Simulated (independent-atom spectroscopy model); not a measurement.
**CaCuGe₂O₆: X-ray fluorescence**

Material: CaCuGe₂O₆, density 4.604 g/cm³ (from a DFT-relaxed cell). Calculated with the Sherman equation for a thick sample under monochromatic light: primary fluorescence only, ideal detector. Only a fixed set of main lines is modelled (Kα, Kβ; from Sc Lℓ, Lη, Lα, Lβ1-4,6,15, Lγ1-3; from Gd Mα and Mβ, which are rough), and Siegbahn partners within 80 eV are merged at their weighted mean. Lines under 1 keV or 0.3 % are left out.

Conditions: 30 keV photons, incidence 30°, take-off 60° from the surface.

| energy (keV) | assignment | relative intensity | depth (μm) |
| --- | --- | --- | --- |
| 3.690 | Ca Kα1,2 | 0.56 | 5.0 |
| 8.041 | Cu Kα1,2 | 32.5 | 25 |
| 8.905 | Cu Kβ1,3 | 5.4 | 31 |
| 9.876 | Ge Kα1,2 | 100.0 | 22 |
| 10.980 | Ge Kβ1,3 | 17.9 | 28 |
| 11.101 | Ge Kβ2 | 0.40 | 28 |

The depth is the 1/e sampling depth of each line in this geometry.

No peak is listed for O: its lines are not excited, lie outside the range or fall under the cut.
